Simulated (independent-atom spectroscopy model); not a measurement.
**X-ray reflectivity of CaF₂ / Al₂O₃**

Calculated: specular X-ray reflectivity by Parratt recursion with Névot-Croce roughness and Henke factors; no beam divergence or background; θ is the grazing angle of incidence, not 2θ. Photon energy 8047.8 eV; layers from the top.

```csv
layer,density (g/cm³),thickness (nm),roughness of its top (nm)
CaF₂,3.08,1.75,0.58
Al₂O₃,3.95,substrate,0.58
```

```csv
θ (°),log₁₀ R
0.1,-0.01
0.15,-0.01
0.2,-0.02
0.25,-0.03
0.3,-0.55
0.35,-1.20
0.4,-1.60
0.45,-1.91
0.5,-2.18
0.55,-2.42
0.6,-2.65
0.65,-2.85
0.7,-3.05
0.75,-3.24
0.8,-3.42
0.85,-3.59
0.9,-3.76
0.95,-3.92
1,-4.07
1.05,-4.22
1.1,-4.36
1.15,-4.49
1.2,-4.61
1.25,-4.73
1.3,-4.83
1.35,-4.92
1.4,-5.00
1.45,-5.08
1.5,-5.15
1.55,-5.22
1.6,-5.29
1.65,-5.35
1.7,-5.42
1.75,-5.49
1.8,-5.56
1.85,-5.63
1.9,-5.70
1.95,-5.78
2,-5.85
2.05,-5.93
2.1,-6.02
2.15,-6.10
2.2,-6.19
2.25,-6.29
2.3,-6.38
2.35,-6.48
2.4,-6.58
2.45,-6.69
2.5,-6.79
2.55,-6.90
```

The reflectivity stays below one half from 0.3° on. Away from its ends the grid shows no minima deeper than 0.02 in log₁₀ R, and log₁₀ R is -6.9 at 2.55°.
